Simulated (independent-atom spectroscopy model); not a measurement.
Data sheet for Hf from an independent-atom model

Density 13.31 g/cm³ (nominal value); formula mass 178 g/mol; mass fractions Hf 100.0 %.

**Electron backscattering and penetration.** Simulated by single-scattering Monte Carlo in a thick homogeneous target (6000 tracks per energy, so values carry statistical noise): Dirac partial-wave elastic cross sections of free atoms and continuous slowing down by the Joy-Luo formula, without straggling or secondary electrons. Tracks are followed down to 3 % of the beam energy or 100 eV, whichever is larger.

Beam tilt 0° from the normal.

| beam (keV) | backscatter coefficient | mean exit energy / beam energy | depth holding 99 % of tracks (nm) | median deposition depth (nm) | radius holding 90 % of exits (nm) |
| --- | --- | --- | --- | --- | --- |
| 2 | 0.43 | 0.73 | 32 | 8.4 | 13 |
| 20 | 0.46 | 0.77 | 760 | 220 | 390 |
| 25 | 0.48 | 0.78 | 1100 | 310 | 550 |

**Electron backscattering and penetration.** Simulated by single-scattering Monte Carlo in a thick homogeneous target (6000 tracks per energy, so values carry statistical noise): Dirac partial-wave elastic cross sections of free atoms and continuous slowing down by the Joy-Luo formula, without straggling or secondary electrons. Tracks are followed down to 3 % of the beam energy or 100 eV, whichever is larger.

Beam tilt 0° from the normal.

| beam (keV) | backscatter coefficient | mean exit energy / beam energy | depth holding 99 % of tracks (nm) | median deposition depth (nm) | radius holding 90 % of exits (nm) |
| --- | --- | --- | --- | --- | --- |
| 2 | 0.45 | 0.73 | 32 | 8.3 | 13 |
| 3 | 0.44 | 0.75 | 51 | 14 | 21 |
| 20 | 0.47 | 0.77 | 760 | 210 | 380 |

Time and hardware: of two timed runs behind this, the shorter needed 0.75 s of wall time and the longer 1.7 s, on one thread of Intel Xeon at 2.6 GHz (Ice Lake). The hosts were shared with other jobs, which can slow a run.
